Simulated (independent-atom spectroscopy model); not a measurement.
Model calculation of the refractive index n = 1 − δ + i β from Henke atomic scattering factors, independent atoms; the tables cover 30 eV to 30 keV.

The intended calculation: LiBeB, density 1.408 g/cm³, photon energy 929.7 eV.

Question: The run returned δ = 3.155e-01 and β = 1.394e-02. What was wrong with the input?

Answer: The density was typed in kg/m³, 1000 times too large, and δ and β scale with it. The sound input gives δ = 3.155e-04 and β = 1.394e-05. The typed input was:

```yaml
formula: LiBeB
density: 1408   # g/cm3
photon_energy: 929.7   # eV
```
